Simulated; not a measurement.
FeBiO$_{3}$:
```xyz
10
Lattice="2.7877 1.6095 4.6652 -2.7877 1.6095 4.6652 0.0000 -3.2190 4.6652" Properties=species:S:1:pos:R:3 pbc="T T T"
Fe     0.0000     0.0000     0.2953
Fe     0.0000     0.0000     7.2931
Bi     0.0000     0.0000    10.3349
Bi     0.0000     0.0000     3.3371
O     -1.3213    -0.7628     8.7559
O      0.0000     1.5257     8.7559
O      1.3213    -0.7628     8.7559
O      1.4665     0.8467     6.4233
O      0.0000    -1.6933     6.4233
O     -1.4665     0.8467     6.4233
```
The run started spin-polarised and ended antiferromagnetic, with the two Fe moments antiparallel.

Cartesian axes are those of the cell as given.

Problem. Give the high-frequency dielectric tensor and the Born effective charge tensors of the independent atoms from DFPT, plane-wave PAW PBEsol.

Solution. 
ε∞:
```
13.0  0.00  0.00
0.00  13.0  0.00
0.00  0.00  10.5
```
Z* of atom 1 (Fe), rows: field, columns: displacement, in e:
```
4.37  0.00  0.00
0.00  4.37  0.00
0.00  0.00  3.21
```
Z* of atom 3 (Bi), rows: field, columns: displacement, in e:
```
4.48  0.00  0.00
0.00  4.48  0.00
0.00  0.00  4.01
```
Z* of atom 5 (O), rows: field, columns: displacement, in e:
```
-3.34  -0.67   0.03
-0.67  -2.56   0.02
 0.13   0.07  -2.40
```

Static charges for comparison (Bader): Fe1 +1.65, Bi3 +1.82, O5 -1.16 e. Born charges measure polarisation by displacement and can exceed these by far.

Space group R3m. The workflow started from a Materials Project entry (that database holds measured and hypothetical structures alike); the Crystallography Open Database copy checked does not list it. It is not the phase usual at ambient conditions (space group No. 161). The cell was relaxed with PBEsol under the symmetry of its start, as lowered by the spin order; its stability against distortions is not shown here. The final state is antiferromagnetic, chosen from 5 collinear starts compared on coarse meshes (ties went to the first, and starts can fall back to one state), not a proven ground state. No Hubbard U is applied. Spin–orbit coupling is left out wherever it is not named.

Potentials: the later of the program's two PAW sets.
